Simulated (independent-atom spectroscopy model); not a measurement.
## Data sheet for RbLuS₂O₈ from an independent-atom model

Density 4.294 g/cm³ (from a DFT-relaxed cell); formula mass 453 g/mol; mass fractions Rb 18.9 %, Lu 38.7 %, S 14.2 %, O 28.3 %.

**Neutron scattering length density.** Computed from tabulated neutron scattering lengths and cross sections; absorption goes as the wavelength, and magnetic scattering is left out. The compound holds a resonant absorber, so the scattering length and the 1/v rule are uncertain.

Wavelength 10 Å.

```
Scattering length density                                : 3.80 × 10⁻⁶ Å⁻²
Critical q                                               : 0.0138 Å⁻¹
Absorption coefficient                                   : 2.40 cm⁻¹
Incoherent coefficient                                   : 0.00694 cm⁻¹
N × coherent cross section (no crystal structure)        : 0.278 cm⁻¹
1/e length, absorption and incoherent                    : 4.16 mm
X-ray scattering length density at Cu Kα (rₑNΣf₁, Henke) : 31.9 × 10⁻⁶ Å⁻²
```

**Ion backscattering.** Simulated ion backscattering from a thin film (Rutherford cross sections with L'Ecuyer screening, mean atomic weights, no energy loss or resonances); ideal resolution, and atoms about as light as the ion give no peak.

Conditions: 1.5 MeV ⁴He ions, scattering angle 170°.

```
energy (keV)  assignment  relative intensity  kinematic factor  cross section (b/sr)
         544           O                 9.1            0.3625                 0.132
         911           S                10.0            0.6076                 0.579
        1245          Rb                27.4            0.8302                  3.16
        1370          Lu               100.0            0.9132                  11.5
```
